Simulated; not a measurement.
# YTl (Pm-3m), two-dimensional strain map

These are results of DFT PBEsol, scalar-relativistic, plane waves, PAW, not measurements. Cutoff 420 eV, Γ-centred 12×12×12 k-points, Gaussian smearing of 0.15 eV. Spin–orbit coupling is left out, which can shift energies with elements as heavy as these. No spin polarisation. Energies are free energies at this smearing, counted from the undisturbed cell; pressure is positive in compression.

Zero of the scan (as given, not relaxed at this level; it stands at -0.7 GPa, and it needn't be the usual structure):

```yaml
crystal:
  lattice:
    - [3.75100, 0.00000, 0.00000]
    - [0.00000, 3.75100, 0.00000]
    - [0.00000, 0.00000, 3.75100]
  atoms:
    - { symbol: Y, position: [0.50000, 0.50000, 0.50000] }
    - { symbol: Tl, position: [0.00000, 0.00000, 0.00000] }
```

The cell is strained by p along both x and y and by q along z, fractional coordinates fixed. Points are written (p, q).

Energy above the undisturbed cell in meV/atom (a dash: not computed):

```csv
p \ q,-0.080,-0.040,0.000,0.040,0.080
-0.080,358.4,233.4,142.0,75.1,30.9
-0.040,138.1,67.6,?,?,2.4
0.000,35.9,?,0.0,12.9,39.6
0.040,20.5,18.5,38.8,75.4,123.3
0.080,67.3,?,126.2,179.7,243.1
```

Question: Fill in the withheld energies.

Answer: (-0.040, 0.000): 26.6; (-0.040, 0.040): 7.0; (0.000, -0.040): 5.2; (0.080, -0.040): 87.5.

Run times: 25 of the runs behind this (PBEsol single point; inputs of 2 atoms) took 4.1 to 14 s of wall time each (median 9.4 s), on one thread of Arm Neoverse V1. Launch command: `dft run input.yaml --threads 1 --pin off --max-ram 2560MiB --backend cpu --events-out ev --progress --plain --runs-dir out`. The hosts were shared, and the program was a development build.
